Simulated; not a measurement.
Problem. Each is relaxed and computed with an electronic-structure code at the r²SCAN level (PAW). Which is the only one with a gap?
(A) Ga2S3, Cc (Pearson symbol mS20)
(B) GaP, rock salt
(C) Nb2GaC, P6_3/mmc (Nb on 4f, Ga on 2d, C on 2a)
(D) GaSb, P6_222 (Ga on 3d, Sb on 3c)

Solution. A, Ga2S3, Cc (Pearson symbol mS20). Ga2S3: gap 2.33 eV; Nb2GaC: metal; GaSb: metal; GaP: metal. Typed or built starts, not in the databases checked: GaSb, P6_222 (Ga on 3d, Sb on 3c); GaP, rock salt. Not the usual ambient phase: GaSb, P6_222 (Ga on 3d, Sb on 3c); GaP, rock salt. Standing as an ambient phase not checked: Ga2S3, Cc (Pearson symbol mS20); Nb2GaC, P6_3/mmc (Nb on 4f, Ga on 2d, C on 2a). All cells were relaxed under the symmetry of their starts (and spin orders); stability against distortions was not tested throughout. Rows with no word on spin ran without spin polarisation. Spin–orbit coupling is left out wherever it is not named.

Potentials: the earlier of the program's two PAW sets. The files were generated under PBE; for other functionals the program regenerates the frozen cores, and for LDA and PBEsol the local potential too.
